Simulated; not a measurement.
Crystals of one space group, with the same sites and like axis ratios (P4/nmm), relaxed and computed with PBE (plane waves, PAW).

```csv
crystal,a (Å),V (Å³/atom),B₀ by P(V) fit (GPa),spin order and moments (μB),ΔH_f (eV/atom)
Mn2Ge,3.591,13.47,106,ferrimagnetic; net 0.11 per atom; largest site about 2.7,-0.05
Fe2Ge,3.503,12.80,148,ferromagnetic; net 1.30 per atom; largest site about 2.1,-0.03
Y2Ge,4.376,25.82,61.5,not spin-polarised,-0.64
GeMo2,3.709,15.86,201,not spin-polarised,0.03
GeW2,3.766,16.13,202,not spin-polarised,0.35
```

Spin orders computed, not proven ground states: Mn2Ge, P4/nmm (Mn on 2a, Mn on 2c, Ge on 2c) ferrimagnetic; Fe2Ge, P4/nmm (Fe on 2a, Fe on 2c, Ge on 2c) ferromagnetic. Constructed cells (a structure type filled with these elements, in neither database checked): Mn2Ge, P4/nmm (Mn on 2a, Mn on 2c, Ge on 2c); Fe2Ge, P4/nmm (Fe on 2a, Fe on 2c, Ge on 2c); Y2Ge, P4/nmm (Y on 2a, Y on 2c, Ge on 2c); GeMo2, P4/nmm (Mo on 2a, Mo on 2c, Ge on 2c); GeW2, P4/nmm (W on 2a, W on 2c, Ge on 2c). All cells were relaxed under the symmetry of their starts (and spin orders); stability against distortions was not tested throughout. Rows with no word on spin ran without spin polarisation. Scalar-relativistic: spin–orbit coupling is off unless named, which matters more the heavier the elements.

Potentials: the later of the program's two PAW sets.

Formation energies count from the lowest solids of the elements computed at the same level, not from gases.
